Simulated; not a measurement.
Level of theory: DFT, HSE06, scalar-relativistic, no spin polarisation; plane waves to 600 eV with PAW datasets, 4×4×4 k-mesh, Gaussian smearing of 0.05 eV. The datasets are the program's generated set soft_2.

A crystal of composition XAs, relaxed at this level of theory, gives this pattern between 10° and 80°.

Cu Kα1 powder pattern (kinematic, no thermal factors).
2θ (°) (relative intensity): 21.84 (100), 25.27 (19), 36.04 (70), 42.54 (55), 44.53 (6), 51.89 (13), 56.94 (24), 58.56 (9), 64.80 (26), 69.26 (18), 76.44 (8)

Task: Which lattice and cell does the pattern come from?

Result: Cubic, space group F-43m (No. 216), a = 7.043 Å, b = 7.043 Å, c = 7.043 Å, α = 90.00°, β = 90.00°, γ = 90.00°. The line positions fix the lattice at most, not the space group, and lines under 1 % of the strongest aren't listed; this is the group of the computed cell.

The calculation on XAs, where X is one element, gave:

| Item | Value |
| --- | --- |
| Band gap | 1.76 eV |
| Smallest direct gap | 2.08 eV |
| f electrons (orthogonalised atomic orbitals) | X 0.32 |
| Bulk modulus (Birch–Murnaghan) | 40 GPa |
| Pressure derivative B0′ | 3.8 |

Sites: X on 4a, As on 4d.

Task: Which element is X?
A. Ac
B. Ra
C. Th
D. Fr

Result: A. X is Ac, so the compound is AcAs.

The start was a prototype's sites filled with these elements, not a measured cell.

Scalar-relativistic only: spin–orbit splittings of the heavy atoms' levels are missing. Pressures of hybrids are less tightly converged.

Run times: 5 of the runs behind this (HSE06 single point; inputs of 2 atoms) took 2.9 to 24 min of wall time each (median 3 min), on 4 threads of Arm Neoverse N1. Launch command: `dft run input.yaml --threads 4 --pin off --max-ram 6144MiB --backend cpu --events-out ev --progress --plain --runs-dir out`. The hosts were shared with other jobs. The program was a development build.
